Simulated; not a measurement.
Q: Each is relaxed and computed with PBEsol in a plane-wave PAW code. Which is the only metal?
A. FeSi2, Cmce (Fe on 8f, Fe on 8d, Si on 16g, Si on 16g)
B. ZnCu2GeS4, I-4 (Pearson symbol tI16)
C. B6As, R-3m (B on 18h, B on 18h, As on 6c)
D. SiGe, R-3m (Ge on 3a, Si on 3b)

A: D, SiGe, R-3m (Ge on 3a, Si on 3b). SiGe: metal; B6As: gap 2.62 eV (indirect); FeSi2: gap 0.74 eV (indirect); ZnCu2GeS4: gap 0.60 eV (direct). Typed or built starts, not in the databases checked: SiGe, R-3m (Ge on 3a, Si on 3b). Standing as an ambient phase not checked: B6As, R-3m (B on 18h, B on 18h, As on 6c); FeSi2, Cmce (Fe on 8f, Fe on 8d, Si on 16g, Si on 16g). All cells were relaxed under the symmetry of their starts (and spin orders); stability against distortions was not tested throughout. Rows with no word on spin ran without spin polarisation. Spin–orbit coupling is left out wherever it is not named.

Potentials: the later of the program's two PAW sets.
